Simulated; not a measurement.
FeCo (CsCl type), relaxed with PBE (plane waves, PAW): a = b = c = 2.845 Å, α = β = γ = 90.00°.

| Item | Value |
|---|---|
| ΔH_f (eV/atom) | -0.07 |
| B₀ by P(V) fit (GPa) | 193 |
| spin order and moments (μB) | ferromagnetic; net 2.27 per atom; largest site about 2.9 |

Task: The same phase is relaxed and computed with PBEsol in the same code. What are the cell and these values now?

Result: a = b = c = 2.8003 Å, α = β = γ = 90.00°.

* **ΔH_f (eV/atom)**: -0.03
* **B₀ by P(V) fit (GPa)**: 216
* **spin order and moments (μB)**: ferromagnetic; net 2.22 per atom; largest site about 2.8

Spin orders computed, not proven ground states: FeCo, CsCl type with PBE ferromagnetic; FeCo, CsCl type with PBEsol ferromagnetic. All cells were relaxed under the symmetry of their starts (and spin orders); stability against distortions was not tested throughout.

Potentials: the earlier of the program's two PAW sets. The files were generated under PBE; for other functionals the program regenerates the frozen cores, and for LDA and PBEsol the local potential too.

The program is a plane-wave DFT code.

Formation energies count from the lowest solids of the elements computed at the same level, not from gases.
